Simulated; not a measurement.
Ag (β-Sn type, I4_1/amd), a = b = 5.1989 Å, c = 2.7242 Å, α = β = γ = 90.00°; the cell used has 2 atoms.

Relaxed with PBEsol.

### Question
Decompose the optical modes at the zone centre into irreducible representations, and say which are infrared and Raman allowed.

### Answer
Point group 4/mmm: Γ_opt = B1g + Eg. Infrared: none. Raman: B1g, Eg.

### Question
Assign frequencies (DFPT, PBEsol (plane waves, PAW)).

### Answer
B1g 20, Eg 177 cm⁻¹.

Subscripts of B labels follow the axes of the standard setting.

The start of the workflow was typed in or built on a structure type; neither database checked (COD, Materials Project) lists it. It is not the phase usual at ambient conditions (space group No. 225). The PBEsol relaxation kept the symmetry of its start; of distortions, only those at the zone centre were tested. No spin polarisation was allowed. As this level gives no gap, phonon frequencies hold no LO–TO term and depend on the k-mesh and smearing (Fermi–Dirac, 0.1 eV here). Axis ratios of metals converge slowly with the k-mesh, so a and c are less sure than the volume.

Potentials: the earlier of the program's two PAW sets. The files were generated under PBE; for other functionals the program regenerates the frozen cores, and for LDA and PBEsol the local potential too.
